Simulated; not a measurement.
TlBr:
```xyz
2
Lattice="3.9912 0.0000 0.0000 0.0000 3.9912 0.0000 0.0000 0.0000 3.9912" Properties=species:S:1:pos:R:3 pbc="T T T"
Tl     0.0000     0.0000     0.0000
Br     1.9956     1.9956     1.9956
```

Cartesian axes are those of the cell as given.

Problem. Give the high-frequency dielectric tensor and the Born effective charge tensors of the independent atoms from DFPT, the unnamed program at the r²SCAN+D4 level (PAW).

Solution. 
ε∞:
```
5.47  0.00  0.00
0.00  5.47  0.00
0.00  0.00  5.47
```
Z* of atom 1 (Tl), rows: field, columns: displacement, in e:
```
2.09  0.00  0.00
0.00  2.09  0.00
0.00  0.00  2.09
```
Z* of atom 2 (Br), rows: field, columns: displacement, in e:
```
-2.09   0.00   0.00
 0.00  -2.09   0.00
 0.00   0.00  -2.09
```

Static charges for comparison (Bader): Tl1 +0.68, Br2 -0.68 e. Born charges measure polarisation by displacement and can exceed these by far.

Space group Pm-3m (CsCl type). The r²SCAN+D4 relaxation kept the symmetry of its start. Spin–orbit coupling is left out wherever it is not named.

Potentials: the later of the program's two PAW sets.
